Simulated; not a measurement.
ZnSe (zinc blende, F-43m) under volume change, PBE (plane waves, PAW), scaled uniformly.

| V (Å³/atom) | E − E(relaxed) (meV/atom) | P (GPa) | gap on the k-mesh (eV) |
|---|---|---|---|
| 21.434 | 40.1 | 6.61 | 1.53 |
| 22.141 | 16.8 | 4.03 | 1.40 |
| 22.847 | 3.9 | 1.84 | 1.27 |
| 23.554 | 0.0 | -0.01 | 1.15 |
| 24.260 | 3.6 | -1.57 | 1.04 |
| 24.967 | 13.5 | -2.90 | 0.93 |
| 25.674 | 28.8 | -4.02 | 0.83 |

Question: What does a third-order Birch–Murnaghan fit give for V₀, B₀ and B′?

Answer: V₀ = 23.55 Å³/atom, B₀ = 56.6 GPa, B′ = 4.5.

Question: How does the gap respond to pressure near equilibrium?

Answer: dE_g/d ln V ≈ -3.9 eV, so dE_g/dP = −(dE_g/d ln V)/B₀ ≈ 69 meV/GPa (for the gap sampled on this mesh).

Symmetry was held in the PBE relaxation. Scalar-relativistic: spin–orbit coupling is off unless named, which matters more the heavier the elements.

Potentials: the later of the program's two PAW sets.
